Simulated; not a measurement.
MgSe (zinc blende), relaxed with r²SCAN (plane waves, PAW): a = 5.947 Å, b = 5.947 Å, c = 5.947 Å, α = 90.00°, β = 90.00°, γ = 90.00°.

| Item | Value |
|---|---|
| gap (eV) | 3.33 |
| ΔH_f (eV/atom) | -1.47 |
| B₀ by P(V) fit (GPa) | 49.6 |
| electron conductivity mass (mₑ) | 0.21 |

Question: The same phase is relaxed and computed with PBEsol in the same code. What are the cell and these values now?

Answer: a = 5.9371 Å, b = 5.9371 Å, c = 5.9371 Å, α = 90.00°, β = 90.00°, γ = 90.00°.

- gap (eV): 2.52
- ΔH_f (eV/atom): -1.21
- B₀ by P(V) fit (GPa): 47.5
- electron conductivity mass (mₑ): 0.18

Standing as an ambient phase not checked: MgSe, zinc blende. All cells were relaxed under the symmetry of their starts (and spin orders); stability against distortions was not tested throughout. Scalar-relativistic: spin–orbit coupling is off unless named, which matters more the heavier the elements.

Potentials: the later of the program's two PAW sets.

The program is a plane-wave DFT code.

Formation energies count from the lowest solids of the elements computed at the same level, not from gases.
